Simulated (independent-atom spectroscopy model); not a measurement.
# Photoelectron survey of EuBrO

Material: EuBrO, density 6.672 g/cm³ (from a cell in the Crystallography Open Database). Peak areas are calculated for a homogeneous solid (computed cross sections, dipole angular factors, TPP-2M paths, tabulated binding energies of the elements, no chemical shifts). The TPP-2M gap parameter is set to 0, which shortens the paths if the solid is an insulator. Listed are full shells bound by more than 14 eV, with kinetic energy above 150 eV and area above 1 % of the strongest (a doublet is listed only if both partners pass the cuts on binding and kinetic energy, and then whole if its stronger partner passes 1 %); Auger lines and the 2s levels of N, O and F are left out, and shallow levels are bands in real solids.

Input settings:

```yaml
task: "xps"
elements: ["Eu", "Br", "O"]
counts: [1, 1, 1]
density: 6.672   # g/cm^3
photon_energy: 1486.7   # eV
source_analyser_angle: 54.7   # deg
valence_electrons: 21
tpp_gap_parameter: 0.0   # eV
```

Conditions: photon energy 1486.7 eV, 54.7° between source and analyser.

Peaks as binding energy (eV) (assignment, relative intensity): 22.0 (Eu 5p, 4.9), 27.0 (Br 4s, 1.2), 32.0 (Eu 5s, 1.7), 69.0 (Br 3d5/2, 10.5), 70.0 (Br 3d3/2, 7.2), 127.7 (Eu 4d5/2, 34.6), 133.0 (Eu 4d3/2, 24.0), 182.0 (Br 3p3/2, 19.5), 189.0 (Br 3p1/2, 10.1), 257.0 (Eu 4p3/2, 21.0), 257.0 (Br 3s, 8.7), 284.0 (Eu 4p1/2, 9.6), 360.0 (Eu 4s, 7.8), 532.0 (O 1s, 13.5), 1127.5 (Eu 3d5/2, 100.0), 1158.6 (Eu 3d3/2, 65.6).

Question: How do the shares of the listed intensity compare with the atomic fractions?

Answer: Eu: 79.2 % of the intensity, 33.3 % of the atoms; Br: 16.8 % of the intensity, 33.3 % of the atoms; O: 4.0 % of the intensity, 33.3 % of the atoms. Subshell cross sections and mean free paths differ from peak to peak.
